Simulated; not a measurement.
Simulated powder pattern, Ag Kα, λ = 0.560885 Å (kinematic, ideal powder, no thermal factors, no anomalous dispersion; the 30 strongest lines at most, above 1 %, up to 2θ = 30°):

```json
[
 {"2θ (°)": "7.04", "d (Å)": "4.568", "I/Imax (%)": "100"},
 {"2θ (°)": "8.13", "d (Å)": "3.956", "I/Imax (%)": "54"},
 {"2θ (°)": "11.51", "d (Å)": "2.797", "I/Imax (%)": "46"},
 {"2θ (°)": "13.50", "d (Å)": "2.386", "I/Imax (%)": "60"},
 {"2θ (°)": "14.11", "d (Å)": "2.284", "I/Imax (%)": "18"},
 {"2θ (°)": "16.30", "d (Å)": "1.978", "I/Imax (%)": "9.0"},
 {"2θ (°)": "17.78", "d (Å)": "1.815", "I/Imax (%)": "28"},
 {"2θ (°)": "18.24", "d (Å)": "1.769", "I/Imax (%)": "26"},
 {"2θ (°)": "20.00", "d (Å)": "1.615", "I/Imax (%)": "20"},
 {"2θ (°)": "21.23", "d (Å)": "1.523", "I/Imax (%)": "23"},
 {"2θ (°)": "23.13", "d (Å)": "1.399", "I/Imax (%)": "6.6"},
 {"2θ (°)": "24.21", "d (Å)": "1.337", "I/Imax (%)": "23"},
 {"2θ (°)": "24.56", "d (Å)": "1.319", "I/Imax (%)": "14"},
 {"2θ (°)": "25.91", "d (Å)": "1.251", "I/Imax (%)": "9.3"},
 {"2θ (°)": "26.88", "d (Å)": "1.207", "I/Imax (%)": "8.3"},
 {"2θ (°)": "27.20", "d (Å)": "1.193", "I/Imax (%)": "8.0"},
 {"2θ (°)": "28.43", "d (Å)": "1.142", "I/Imax (%)": "2.3"},
 {"2θ (°)": "29.32", "d (Å)": "1.108", "I/Imax (%)": "13"},
 {"2θ (°)": "29.62", "d (Å)": "1.097", "I/Imax (%)": "6.1"}
]
```

The pattern belongs to a structure relaxed with r²SCAN in a plane-wave PAW code.

**Question.** Pick the material that matches.
A. Li, fcc (Cu type)
B. Cu, fcc (Cu type)
C. Cs, fcc (Cu type)
D. Be, fcc (Cu type)

**Answer.** C, Cs, fcc (Cu type)

**Question.** Give the lattice parameters.

**Answer.** a = 7.912 Å.

Space group Fm-3m (fcc (Cu type)). The workflow started from a Materials Project entry (that database holds measured and hypothetical structures alike); the Crystallography Open Database files this formula in space group No. 225, but the cells were not matched. It is not the phase usual at ambient conditions (space group No. 229). The cell was relaxed with r²SCAN under the symmetry of its start; its stability against distortions is not shown here. Spin–orbit coupling is left out wherever it is not named.

Potentials: the earlier of the program's two PAW sets.
